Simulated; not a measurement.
LiCl (rock salt, space group No. 225) at seven volumes, r²SCAN (plane waves, PAW), scaled uniformly. One row is withheld.

| V (Å³/atom) | P (GPa) | gap on the k-mesh (eV) |
|---|---|---|
| 15.198 | 4.04 | 7.69 |
| 15.699 | 2.47 | 7.65 |
| 16.200 | ? | ? |
| 16.701 | 0.00 | 7.29 |
| 17.202 | -0.96 | 7.11 |
| 17.703 | -1.78 | 6.94 |
| 18.205 | -2.48 | 6.78 |

### Question
Fit the shown pressures and predict the withheld one.

### Answer
P = (3/2)B₀(x^(7/2) − x^(5/2))[1 + (3/4)(B′ − 4)(x − 1)] with x = (V₀/V)^(2/3). Least squares on the six rows gives V₀ = 16.702 Å³/atom, B₀ = 34.8 GPa, B′ = 4.40. At V = 16.200, x = 1.0206 and P = 1.14 GPa. The run itself gave 1.14 GPa.

### Question
Do the same for the gap.

### Answer
A parabola in y = ln(V/V₀) gives E_g = 7.30 + (-5.4)y + (-10)y² eV; at y = -0.0305 that is 7.45 eV. The run gave 7.49 eV. The parabola is only a rough guide here: the gap climbs steadily on compression, then almost levels off between 15.699 and 15.198 Å³/atom. Such a kink suggests that the band edge on the 9×9×9 mesh has moved to another k-point, and a smooth curve through both branches blurs it. The fitted curvature is therefore not a property of a single band edge.

Space group Fm-3m (rock salt). The cell was relaxed with r²SCAN under the symmetry of its start; phonons on a q-mesh show no instability.

Potentials: the later of the program's two PAW sets.
